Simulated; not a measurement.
GaAgS2 (chalcopyrite)

```
CELL_PARAMETERS angstrom
     -2.87787     2.87787     5.19619
      2.87787    -2.87787     5.19619
      2.87787     2.87787    -5.19619
ATOMIC_POSITIONS crystal
  Ag 0.75000 0.25000 0.50000
  Ag 0.00000 0.00000 0.00000
  Ga 0.25000 0.75000 0.50000
  Ga 0.50000 0.50000 0.00000
  S  0.16432 0.12500 0.53932
  S  0.58568 0.62500 0.46068
  S  0.37500 0.83568 0.96068
  S  0.87500 0.41432 0.03932
```

This relaxed cell (volume V₀) is scaled evenly in all directions, its shape held. The atoms relax within the cell's symmetry.

These are r2SCAN (plane waves to 500 eV, PAW, scalar-relativistic) values and carry that method's errors. k mesh 8×8×8 (Γ-centred), Fermi-Dirac smearing 0.05 eV. Stress and pressure are positive under compression. GaAgS2 was relaxed with its symmetry unable to fall.

```
V (Å³/atom)     P (GPa)
-----------  ----------
19.366       (withheld)
19.904       (withheld)
20.442       (withheld)
20.980             1.85
21.518             0.00
22.056            -1.60
22.594            -2.97
23.132            -4.16
23.670            -5.18
```

Task: Some entries are withheld; supply them.

Result: 
- 19.366, P (GPa): 9.36
- 19.904, P (GPa): 6.48
- 20.442, P (GPa): 4.00

(A scan under strain: stresses follow from slopes of the energy per volume, elastic moduli from its curvatures.)
